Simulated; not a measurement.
**AlH3 and its competing phases**

These are results of an electronic-structure code, DFT PBE, scalar-relativistic, plane waves, PAW, not measurements. All cells share a 420 eV cutoff and Γ-centred k meshes spaced at most about 0.3 Å⁻¹ (2π included). No spin polarisation.

The zero of energy is the elements' standard structures at the same level (H₂ as a molecule); no fitted shifts are applied.

All energies are static (0 K, no zero-point motion). Weakly bound directions are ill-defined at this level, which has no dispersion term (Cmmm), and this can change margins and order among such cells. With hydrogen, zero-point motion can shift formation energies by some tens of meV/atom.

The competitors are the elements and 1 reference phase of this chemical system (from databases or known types: AlH3), relaxed at the same level; other known phases may be missing.

The candidate was reached from: random cell.

Space group Cmmm (No. 65). a = 3.426 Å, b = 10.576 Å, c = 2.610 Å, α = 90.00°, β = 90.00°, γ = 90.00°
```json
{"atom": "Al", "site": "2c", "symmetry": "mmm", "x": "0.5000", "y": "0.0000", "z": "0.5000"}
{"atom": "H", "site": "4i", "symmetry": "m2m", "x": "0.5000", "y": "0.1106", "z": "0.0000"}
{"atom": "H", "site": "2d", "symmetry": "mmm", "x": "0.0000", "y": "0.0000", "z": "0.5000"}
```

Question: Where does it stand against these competitors?

Answer: Not the lowest form: another structure of the same formula lies lower. Its formation energy is 0.024 eV/atom. The lowest competing phase at this composition is this:

```json
{"phase": "AlH3", "space group": "Fd-3m (No. 227)", "source": "Materials Project", "share of atoms": "1.0000", "ΔE_f (eV/atom)": "-0.012"}
```

The candidate lies 36 meV/atom above this phase. The candidate matches no cell in the subsets of the Crystallography Open Database and the Materials Project at hand. Checks: imaginary modes on a 2×2×4 q mesh (to 166i cm⁻¹). So it is a saddle point, neither stable nor metastable. The Crystallography Open Database lists this formula in another space group (No. 58, 167).
